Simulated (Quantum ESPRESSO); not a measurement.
```yaml
crystal:
  lattice:
    - [3.88947, 0.00000, 0.00000]
    - [0.00000, 3.88947, 0.00000]
    - [0.00000, 0.00000, 3.88947]
  atoms:
    - { symbol: Ca, position: [0.50000, 0.50000, 0.50000] }
    - { symbol: Ti, position: [0.00000, 0.00000, 0.00000] }
    - { symbol: O, position: [0.00000, 0.50000, 0.00000] }
    - { symbol: O, position: [0.50000, 0.00000, 0.00000] }
    - { symbol: O, position: [0.00000, 0.00000, 0.50000] }
```
The cell comes from the Materials Project (a computed structure). It is CaTiO3 in Pm-3m; whether this form has been observed was not checked. Stability against distortions was not tested. The run has no spin polarisation.

With PBE (a modified build of Quantum ESPRESSO; gradients by PAW reconstruction on its ground state; JTH PAW datasets, 22.5 Ha):

```tsv
quantity	PBE
Vzz O (a.u.)	0.036
```

Cores are frozen. Against all-electron runs on small test molecules, this scheme's |Vzz| missed by −2 to +6 % on O. The structure is static (0 K, no zero-point motion).

Q: What does the LDA, on its own JTH datasets and the same geometry, give?

A: 
```tsv
quantity	LDA	LDA − PBE
Vzz O (a.u.)	-0.005	-0.040
```

As single numbers, gradients under 0.02 a.u. lie near what cutoff and mesh leave (some 0.003 a.u. in our sweeps).
